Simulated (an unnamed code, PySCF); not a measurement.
## Data sheet of Cl2Pb (SMILES [Cl][Pb][Cl])

**Molecular properties.** Dipole moment: 4.80 D (CAM-B3LYP/def2-TZVPD, PySCF) [1]. Dipole moment: 4.38 D (PBE/def2-TZVPD, PySCF) [1]. Dipole moment: 4.61 D (ωB97X/def2-TZVPD, PySCF) [2]. Highest occupied level: -9.52 eV (CAM-B3LYP/def2-TZVPD, PySCF) [1]. Highest occupied level: -7.12 eV (PBE/def2-TZVPD, PySCF) [1]. Highest occupied level: -10.42 eV (ωB97X/def2-TZVPD, PySCF) [2]. Mean static polarisability: 72.4 bohr³ (CAM-B3LYP/def2-TZVPD, PySCF) [1]. Mean static polarisability: 76.2 bohr³ (PBE/def2-TZVPD, PySCF) [1]. Mean static polarisability: 70.6 bohr³ (ωB97X/def2-TZVPD, PySCF) [2]. Orbital gap: 7.09 eV (CAM-B3LYP/def2-TZVPD, PySCF) [1]. Orbital gap: 3.23 eV (PBE/def2-TZVPD, PySCF) [1]. Orbital gap: 9.05 eV (ωB97X/def2-TZVPD, PySCF) [2]. Atomisation energy: 179.6 kcal/mol (CCSD(T)/CBS(def2-TZVPP,def2-QZVPP) + [CCSDT(Q) - CCSD(T)]/def2-TZVPP + [CCSDTQ - CCSDT(Q)]/def2-SVP, the unnamed code) [3]. Atomisation energy De: 749.5 kJ/mol (CCSD(T)/CBS(def2-TZVPPD,def2-QZVPPD), the unnamed code) [4].

[1] gas phase, geometry B3LYP-D3(BJ)/def2-TZVP. [2] gas phase, geometry ωB97X-D3(BJ)/def2-TZVP. [3] electronic, to ground-state atoms. No spin-orbit coupling. [4] geometry B3LYP-D3(BJ)/def2-TZVP (unnamed code). Frozen core, no spin-orbit coupling.

Levels differ between rows, so values are not all on one footing.
